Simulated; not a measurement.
Ca6Sb2PN:
```
Ca6Sb2PN
1.0
    0.00000     5.09548     5.09548
    5.09548     0.00000     5.09548
    5.09548     5.09548     0.00000
Ca Sb P N
6 2 1 1
Direct
  0.26439   0.73561   0.73561
  0.73561   0.26439   0.26439
  0.73561   0.26439   0.73561
  0.26439   0.73561   0.26439
  0.73561   0.73561   0.26439
  0.26439   0.26439   0.73561
  0.25000   0.25000   0.25000
  0.75000   0.75000   0.75000
  0.00000   0.00000   0.00000
  0.50000   0.50000   0.50000
```

Relaxed with r²SCAN.

Problem. Give charges and volumes of the independent atoms from Bader basins, plane-wave PAW r²SCAN.

Solution. 

```json
[
 {"atom": "Ca1", "Bader charge (e)": "+1.40", "Bader volume (Å³)": "15.1"},
 {"atom": "Sb7", "Bader charge (e)": "-2.11", "Bader volume (Å³)": "59.4"},
 {"atom": "P9", "Bader charge (e)": "-2.11", "Bader volume (Å³)": "34.9"},
 {"atom": "N10", "Bader charge (e)": "-2.08", "Bader volume (Å³)": "20.2"}
]
```

Space group Fm-3m. The start of the workflow was typed in or built on a structure type; neither database checked (COD, Materials Project) lists it. Whether it is the stable phase at ambient conditions was not checked. Symmetry was held in the r²SCAN relaxation; its stability against distortions is not shown here. Spin–orbit coupling is left out wherever it is not named.

Potentials: the later of the program's two PAW sets.
